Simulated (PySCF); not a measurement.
Data sheet of HF5OW (SMILES [OH][W]([F])([F])([F])([F])[F])

**Molecular properties.** Highest occupied level: -13.44 eV (M06-2X/def2-TZVP, PySCF) [1]. Highest occupied level: -9.52 eV (PBE/def2-TZVP, PySCF) [1]. Highest occupied level: -13.98 eV (ωB97X/def2-TZVP, PySCF) [1]. Orbital gap: 10.14 eV (M06-2X/def2-TZVP, PySCF) [1]. Orbital gap: 4.89 eV (PBE/def2-TZVP, PySCF) [1]. Orbital gap: 12.07 eV (ωB97X/def2-TZVP, PySCF) [1].

[1] gas phase, geometry B3LYP-D3(BJ)/def2-SVP, with a linear W–O–H unit; not checked to be a minimum, and a bent hydroxyl may lie lower.

Read each number with its level of theory.
